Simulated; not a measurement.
A starting guess for SiC:

```
CELL_PARAMETERS angstrom
      2.44228     0.00000     0.00000
      0.00000     2.44228     0.00000
      0.00000     0.00000     2.44228
ATOMIC_POSITIONS crystal
  Si 0.00000 0.00000 0.00000
  C  0.50000 0.50000 0.50000
```

Task: What pressure does PBE (plane waves, PAW) find here?

Result: 67.5 GPa.

Task: Cell and atoms are relaxed under the start's symmetry. What changes?

Result: The volume grows by 26.9 % and the energy changes by -328 meV/atom; space group Pm-3m. Structure at the end of this first relaxation, on a coarse k-mesh:
```
CELL_PARAMETERS angstrom
      2.64443     0.00000     0.00000
      0.00000     2.64443     0.00000
      0.00000     0.00000     2.64443
ATOMIC_POSITIONS crystal
  Si 0.00000 0.00000 0.00000
  C  0.50000 0.50000 0.50000
```

A made-up cell: these elements were put on the sites of a structure type; neither database checked (COD, Materials Project) lists it. It is not the phase usual at ambient conditions (space group No. 186, 216). Symmetry was held in the PBE relaxation; whether a distortion lowers the energy is not shown.

Potentials: the earlier of the program's two PAW sets.
